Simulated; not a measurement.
# Elastic anisotropy of layered solids

Screening note. In a layered crystal C₃₃ measures how stiffly the sheets hold together, C₄₄ how easily they slide, and C₁₁/C₃₃ how unlike sound travels along and across them.

The reference row is MoS2. Hexagonal and trigonal crystals, c along the stacking.

Data:

Levels of theory: C₁₁, C₃₃, C₄₄: r²SCAN with a dispersion term, elastic tensor; density: r²SCAN, relaxed cell. The D4 dispersion term is added in values of the rows Bi2Te3, TiTe2, GeSb2Te4, SnSe2, ZrS2, MoS2.

Definitions used: anisotropy = C₁₁/C₃₃; longitudinal speed in the plane = √(C₁₁/ρ); longitudinal speed along c = √(C₃₃/ρ); transverse speed along c = √(C₄₄/ρ).

| crystal | C₁₁ (GPa) | C₃₃ (GPa) | C₄₄ (GPa) | density (g/cm³) | C₁₁/C₃₃ | in-plane speed (km/s) | cross-plane speed (km/s) | shear speed along c (km/s) |
|---|---|---|---|---|---|---|---|---|
| Bi2Te3 (R-3m) | 68.1 | 28.9 | 17.5 | 7.53 | 2.4 | 3.0 | 2.0 | 1.52 |
| TiTe2 (CdI2 type) | 81.5 | 30.1 | 14.0 | 6.08 | 2.7 | 3.7 | 2.2 | 1.52 |
| GeSb2Te4 (R-3m) | 82.3 | 35.6 | 20.0 | 6.29 | 2.3 | 3.6 | 2.4 | 1.78 |
| SnSe2 (CdI2 type) | 110 | 24.7 | 8.02 | 5.76 | 4.5 | 4.4 | 2.1 | 1.18 |
| ZrS2 (CdI2 type) | 140 | 29.2 | 7.80 | 3.71 | 4.8 | 6.1 | 2.8 | 1.45 |
| MoS2 (P6₃/mmc), reference | 230 | 44.1 | 14.0 | 4.88 | 5.2 | 6.9 | 3.0 | 1.69 |

Runs started from generated or typed cells of the structure named: Bi2Te3; TiTe2; GeSb2Te4; SnSe2; ZrS2; MoS2. Spin–orbit coupling is left out unless named.

Worked example:

Arithmetic for TiTe2:

- anisotropy: 81.5/30.1 = 2.7
- in-plane speed: √(81.5/6.08) = 3.7 km/s
- cross-plane speed: √(30.1/6.08) = 2.2 km/s
- shear speed along c: √(14.0/6.08) = 1.52 km/s

Worked for MoS2:

1. anisotropy: 230/44.1 = 5.2
2. in-plane speed: √(230/4.88) = 6.9 km/s
3. cross-plane speed: √(44.1/4.88) = 3.0 km/s
4. shear speed along c: √(14.0/4.88) = 1.69 km/s

Result:

Ranking by anisotropy, highest first: MoS2 (5.2 ± 0.64) ≈ ZrS2 (4.8 ± 0.59) ≈ SnSe2 (4.5 ± 0.55), TiTe2 (2.7 ± 0.33) ≈ Bi2Te3 (2.4 ± 0.29) ≈ GeSb2Te4 (2.3 ± 0.28). The ± follows from allowances picked for this note (C₁₁ 5 %, C₃₃ 5 %, 10 % for the model), carried to first order and added in quadrature; ≈ joins neighbours closer than their two ± added in quadrature.

Wanted are high C₁₁ and low C₄₄; no other row betters these on both counts: ZrS2 (140, 7.80); MoS2 (230, 14.0). The reference is on the front.

The usual expectation is that C₄₄ rises with C₃₃ (both come from the same contacts between layers). These rows show that weakly (rank correlation 0.38 over 6 rows); without Bi2Te3 it is 0.72.

Caveats:

C₃₃ and C₄₄ depend strongly on the dispersion correction. Where several phases of a formula are at hand, those over 0.1 eV/atom above the lowest were not drawn (by r²SCAN where it compared them, else by the largest value; a layered or molecular lowest phase counts only with a dispersion term); other phases could lie lower still. Rows were sampled with a lean to familiar crystals, related or not, whatever their agreement with measurement; tables with many equal figures were not kept. Limits of the draw: C₄₄ over 0.3 GPa; no unfamiliar magnets, and cubic perovskites only if shown or known to be stable. As a rule kept out of such tables: 4f compounds, open-shell compounds run without a Hubbard term, cells found unstable in the tests at hand, cells close to a higher symmetry, and runs set to a pressure or over 12 % in volume from the crystal's fullest run.
